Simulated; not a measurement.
Polymorphs of MoIr, each relaxed with the unnamed program at the PBE level (PAW):

A: Pmma
a = 4.4546 Å, b = 2.7733 Å, c = 4.8450 Å, α = β = γ = 90.00°

```tsv
atom	site	symmetry	x	y	z
Ir	2f	mm2	0.2500	0.5000	0.6751
Mo	2e	mm2	0.2500	0.0000	0.1705
```

B: rock salt (Fm-3m)
a = b = c = 5.176 Å, α = β = γ = 90.00°

```tsv
atom	site	symmetry	x	y	z
Ir	4a	m-3m	0.0000	0.0000	0.0000
Mo	4b	m-3m	0.5000	0.5000	0.5000
```

**Question.** Put the candidates in order of energy per atom at 0 K, lowest first, for PBE.

**Answer.** A (+0 meV/atom), B (+1090 meV/atom)

Typed or built starts, not in the databases checked: B. Standing as an ambient phase not checked: A. All cells were relaxed under the symmetry of their starts (and spin orders); stability against distortions was not tested throughout. Rows with no word on spin ran without spin polarisation. Spin–orbit coupling is left out wherever it is not named.

Energies hold the estimated change up to a 700 eV cutoff; steps of a few meV lie near the error of the meshes.

Potentials: the later of the program's two PAW sets.
